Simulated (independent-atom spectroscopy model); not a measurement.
## X-ray reflectivity of WO₃ / GaN

Simulated: specular X-ray reflectivity by Parratt recursion with Névot-Croce roughness and Henke factors; no beam divergence or background; θ is the grazing angle of incidence, not 2θ. Photon energy 8047.8 eV; layers from the top.

```csv
layer,density (g/cm³),thickness (nm),roughness of its top (nm)
WO₃,6.22,13.7,0.13
GaN,6.15,substrate,0.31
```

```csv
θ (°),log₁₀ R
0.1,-0.02
0.15,-0.03
0.2,-0.04
0.25,-0.06
0.3,-0.12
0.35,-0.89
0.4,-1.12
0.45,-1.40
0.5,-1.74
0.55,-2.03
0.6,-2.18
0.65,-2.26
0.7,-2.37
0.75,-2.55
0.8,-2.75
0.85,-2.90
0.9,-2.95
0.95,-2.99
1,-3.06
1.05,-3.18
1.1,-3.34
1.15,-3.46
1.2,-3.50
1.25,-3.51
1.3,-3.55
1.35,-3.64
1.4,-3.77
1.45,-3.88
1.5,-3.92
1.55,-3.92
1.6,-3.94
1.65,-4.00
1.7,-4.11
1.75,-4.21
1.8,-4.27
1.85,-4.27
1.9,-4.27
1.95,-4.31
2,-4.39
2.05,-4.49
2.1,-4.56
2.15,-4.57
2.2,-4.56
2.25,-4.58
2.3,-4.64
2.35,-4.73
2.4,-4.80
2.45,-4.83
2.5,-4.83
2.55,-4.83
2.6,-4.87
2.65,-4.95
2.7,-5.02
2.75,-5.06
2.8,-5.07
2.85,-5.06
2.9,-5.09
2.95,-5.14
3,-5.21
3.05,-5.27
```

The reflectivity stays below one half from 0.35° on. Away from its ends the grid shows no minima deeper than 0.02 in log₁₀ R, and log₁₀ R is -5.3 at 3.05°.
